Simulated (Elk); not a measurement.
## ZnFe (P4/mmm): Fourier components of the computed spin density

```xyz
2
Lattice="2.5416 0.0000 0.0000 0.0000 2.5416 0.0000 0.0000 0.0000 3.8702" Properties=species:S:1:pos:R:3 pbc="T T T"
Zn    1.2708    1.2708    1.9351
Fe    0.0000    0.0000    0.0000
```

The geometry is a structure from the Materials Project, held fixed and not relaxed.

Functional, mesh and filling: PBE, 10×10×7 k mesh, Fermi–Dirac smearing of 0.08 eV. Elk is version 11.2.3 with local patches, all-electron APW+lo. Site moments are integrated in spheres about the atoms. Seed fields start moments on Fe2↑.

Site moments (μB): Zn1 -0.05, Fe2 2.39. Cell moment 2.30 μB.

F_M is the Fourier component of the spin density over the cell (no orbital part, no thermal factor), F_c that of the electron density; indices refer to the reciprocal vectors of the cell shown.

```
  h k l  equivalent reflections  sin θ/λ (1/Å)  size of F_M (μB/cell)  size of F_c (e/cell)
  0 0 0                       1          0.000                  2.304                 56.00
  0 0 1                       2          0.129                  2.112                  4.01
 0 -1 0                       4          0.197                  1.763                  4.11
  1 0 1                       8          0.235                  1.536                 41.51
  0 0 2                       2          0.258                  1.366                     ?
  1 1 0                       4          0.278                  1.310                 38.55
 -1 1 1                       8          0.307                      ?                  3.89
  0 1 2                       8          0.325                  0.976                  3.80
-1 -1 2                       8          0.380                  0.799                 32.32
 0 0 -3                       2          0.388                  0.699                  3.56
  2 0 0                       4          0.393                  0.659                 31.60
-2 0 -1                       8          0.414                  0.572                     ?
  1 0 3                       8          0.435                  0.573                 29.30
  1 2 0                       8          0.440                  0.546                  3.35
 -1 2 1                      16          0.458                  0.517                 28.06
 2 0 -2                       8          0.471                  0.446                 27.48
-1 1 -3                       8          0.477                  0.456                  3.18
 -1 2 2                      16          0.510                  0.375                  3.01
```

Q: Fill in "size of F_M (μB/cell)" for the row "-1 1 1".

A: 1.102.

Q: What belongs in the row "-2 0 -1", column "size of F_c (e/cell)"?

A: 3.42.

Q: What belongs in the row "0 0 2", column "size of F_c (e/cell)"?

A: 39.92.

Q: One atom carries nearly all of the moment. What form factor |F_M|/|F_M(000)| does (1 1 0) give?

A: 0.57 at sin θ/λ = 0.278 1/Å.

Elk makes no search for lower states. The magnetic state is the one that this cell and start allow. It needn't be the compound's measured order, which may need a larger cell or be absent.

Timing: the Elk run behind this (2 atoms in its input) needed 63 s (wall time) on 2 threads of Arm Neoverse V1. Command: `OMP_NUM_THREADS=2 elk`. The host was shared with other jobs, which can slow a run.
